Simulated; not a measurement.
The end point of a relaxation of CdTe. Method: PBEsol (plane waves to 420 eV, PAW, scalar-relativistic).

```
CELL_PARAMETERS angstrom
      0.00000     2.99954     2.99954
      2.99954     0.00000     2.99954
      2.99954     2.99954     0.00000
ATOMIC_POSITIONS crystal
  Cd 0.00000 0.00000 0.00000
  Te 0.50000 0.50000 0.50000
```

### Question
Find the space group and the Wyckoff positions (tolerance 0.01 Å).

### Answer
Space group Fm-3m (No. 225); a = b = c = 5.9991 Å, α = β = γ = 90.00°

| atom | site | symmetry | x | y | z |
|---|---|---|---|---|---|
| Cd | 4a | m-3m | 0.0000 | 0.0000 | 0.0000 |
| Te | 4b | m-3m | 0.5000 | 0.5000 | 0.5000 |

This is the rock salt type.

### Question
Give the shortest distances between elements (the closest pairs, up to four, under 3.6 Å).

### Answer
Cd–Te 3.00 Å.

The volume per atom is 26.99 Å³ and the band gap comes out as no gap (metallic). The density of states at the Fermi level is about 0.49 states/eV/atom (0.05 eV Fermi–Dirac broadening, 13×13×13 k-mesh).

No spin polarisation in the result.

The run could not lose the symmetry of its start.

All atoms sit on sites fixed by symmetry, so only the cell could relax.

The first start was generated by a random draw of sites in a space group. A measured structure of CdTe has the same space group, Fm-3m (No. 225); the sites were not compared with it. Rock salt is a high-pressure form of CdTe, relaxed here to zero pressure. The stable form at ambient conditions is zinc blende (space group No. 216), a semiconductor.
